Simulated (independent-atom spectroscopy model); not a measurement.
# X-ray reflectivity of Nb / SrTiO₃ / Si

Calculated: specular X-ray reflectivity by Parratt recursion with Névot-Croce roughness and Henke factors; no beam divergence or background; θ is the grazing angle of incidence, not 2θ. Photon energy 8047.8 eV; layers from the top.

```tsv
layer	density (g/cm³)	thickness (nm)	roughness of its top (nm)
Nb	8.06	14.6	0.55
SrTiO₃	4.82	39.2	0.3
Si	2.33	substrate	0.49
```

| θ (°) | log₁₀ R |
| --- | --- |
| 0.07 | -0.01 |
| 0.09 | -0.01 |
| 0.11 | -0.02 |
| 0.13 | -0.02 |
| 0.15 | -0.02 |
| 0.17 | -0.03 |
| 0.19 | -0.03 |
| 0.21 | -0.04 |
| 0.23 | -0.04 |
| 0.25 | -0.05 |
| 0.27 | -0.05 |
| 0.29 | -0.06 |
| 0.31 | -0.08 |
| 0.33 | -0.10 |
| 0.35 | -0.15 |
| 0.37 | -0.20 |
| 0.39 | -0.28 |
| 0.41 | -0.47 |
| 0.43 | -0.64 |
| 0.45 | -0.92 |
| 0.47 | -1.52 |
| 0.49 | -1.53 |
| 0.51 | -1.70 |
| 0.53 | -1.66 |
| 0.55 | -1.38 |
| 0.57 | -1.42 |
| 0.59 | -1.62 |
| 0.61 | -1.59 |
| 0.63 | -1.61 |
| 0.65 | -1.92 |
| 0.67 | -2.34 |
| 0.69 | -2.28 |
| 0.71 | -2.46 |
| 0.73 | -3.04 |
| 0.75 | -2.53 |
| 0.77 | -2.29 |
| 0.79 | -2.41 |
| 0.81 | -2.46 |
| 0.83 | -2.25 |
| 0.85 | -2.22 |

The reflectivity stays below one half from 0.41° on. Away from its ends the grid shows 5 minima deeper than 0.02 in log₁₀ R, and log₁₀ R is -2.2 at 0.85°.
